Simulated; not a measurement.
Q: LaS (rock salt, Fm-3m) is relaxed with plane-wave PAW PBE. What lattice parameters of the conventional cell result?

A: a = 5.882 Å.

Q: Is it a metal or does it have a gap at this level?

A: No gap at this level.

The workflow started from a Materials Project entry (that database holds measured and hypothetical structures alike); the Crystallography Open Database files this formula in space group No. 225, but the cells were not matched. Whether it is the stable phase at ambient conditions was not checked. Symmetry was held in the PBE relaxation; its stability against distortions is not shown here. With an odd number of electrons in the cell and no spin polarisation, the count alone makes it a metal. Scalar-relativistic: spin–orbit coupling is off unless named, which matters more the heavier the elements.

Potentials: the earlier of the program's two PAW sets.
